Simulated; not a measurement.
The slice is one period of a {100} plane through atoms; its size isn't given.

These are PBEsol (plane waves to 420 eV, PAW, scalar-relativistic) values and carry that method's errors. Near the nuclei the fields are pseudised (PAW); where an atom keeps semicore shells as valence, they peak there.

```
|@@@%#*+==----:::::::----==+*#%@@|
|@@%#**+==---:::::::::---==+**#%@|
|%%##*++==---:::::::::---==++*##%|
|##**++==---:::::::::::---==++**#|
|***++===--:::::::::::::--===++**|
|++++===--:::::.....:::::--===+++|
|======---:::.........:::---=====|
|====----:::...........:::----===|
|------::::.............::::-----|
|-----::::.....     .....::::----|
|----::::....         ....::::---|
|--:::::....           ....:::::-|
|:::::::....           ....::::::|
|::::::....             ....:::::|
|::::::....             ....:::::|
|::::::....             ....:::::|
|::::::....             ....:::::|
|::::::....             ....:::::|
|:::::::....           ....::::::|
|--:::::....           ....:::::-|
|----::::....         ....::::---|
|-----::::.....     .....::::----|
|------::::.............::::-----|
|====----:::...........:::----===|
|======---:::.........:::---=====|
|++++===--:::::.....:::::--===+++|
|***++===--:::::::::::::--===++**|
|##**++==---:::::::::::---==++**#|
|%%##*++==---:::::::::---==++*##%|
|@@%#**+==---:::::::::---==+**#%@|
|@@@%#*+==----:::::::----==+*#%@@|
|@@@%#*+==----:::::::----==+*#%@@|
```
Scale: ten equal steps from -2.03 (start of ' ') to 1.36 (end of '@'), in the order ' .:-=+*#%@'. Values: log₁₀ of the valence density in e/Å³. The map has 32 points along u (one character each, u = 0 at the left) and 32 along v (v = 0 in the bottom row). The scale is logarithmic, as a density can span decades between atoms and voids.

```
|xxxx-*#%@@%#*+++++++*#%@@%#*-xxx|
|xxx.=*#%@@%*+++++++++*%@@%#*=.xx|
|xx.-+##%@@#*+=======+*#@@%##+-.x|
|:-=+##%@@%#+=========+#%@@%##+=-|
|+**##%%@@%*==-------==*%@@%%##**|
|####%%@@%*+=-:::-:::-=+*%@@%%###|
|%%%%@@@%#+=-:::::::::-=+#%@@@%%%|
|@@@@@@%#+=-:.........:-=+#%@@@@@|
|@@@@%%*+=-:...........:-=+*%%@@@|
|%%%##*+=-:..         ..:-=+*##%%|
|##**+==-:..           ..:-==+**#|
|**++==-:..             ..:-==++*|
|+++==-::..             ..::-==++|
|+++==-::..             ..::-==++|
|+++==-::..             ..::-==++|
|+++==--:..             ..:--==++|
|+++==-::..             ..::-==++|
|+++==-::..             ..::-==++|
|+++==-::..             ..::-==++|
|**++==-:..             ..:-==++*|
|##**+==-:..           ..:-==+**#|
|%%%##*+=-:..         ..:-=+*##%%|
|@@@@%%*+=-:...........:-=+*%%@@@|
|@@@@@@%#+=-:.........:-=+#%@@@@@|
|%%%%@@@%#+=-:::::::::-=+#%@@@%%%|
|####%%@@%*+=-:::-:::-=+*%@@%%###|
|+**##%%@@%*==-------==*%@@%%##**|
|:-=+##%@@%#+=========+#%@@%##+=-|
|xx.-+##%@@#*+=======+*#@@%##+-.x|
|xxx.=*#%@@%*+++++++++*%@@%#*=.xx|
|xxxx-*#%@@%#*+++++++*#%@@%#*-xxx|
|xxxx:+#%@@%#*+++++++*#%@@%#+:xxx|
```
Scale: ten equal steps from 0.02 (start of ' ') to 0.50 (end of '@'), in the order ' .:-=+*#%@'. Values: electron localisation function (ELF). The map has 32 points along u (one character each, u = 0 at the left) and 32 along v (v = 0 in the bottom row). Points within 0.5 Å of a nucleus are blanked (x), as the pseudised field means little there.

**Question.** Which relaxed crystal do these maps come from?
A) hypothetical Pt (diamond)
B) hypothetical Au (diamond)
C) hypothetical Sb (diamond)

**Answer.** C, hypothetical Sb (diamond). Atoms on the slice: Sb at (0.00, 0.00)

All were relaxed with their symmetry unable to fall. Au was placed on the diamond prototype; in this space group it isn't among the measured cells at hand, so it is a hypothetical phase, unless it forms under other conditions; the measured ambient cells at hand have space group No. 225. Pt is run without spin polarisation. Pt was placed on the diamond prototype; in this space group it isn't among the measured cells at hand, so it is a hypothetical phase, unless it forms under other conditions; the measured ambient cells at hand have space group No. 225. Sb was placed on the diamond prototype; in this space group it isn't among the measured cells at hand, so it is a hypothetical phase, unless it forms under other conditions; the measured ambient cells at hand have space group No. 166. Spin-orbit coupling is left out.
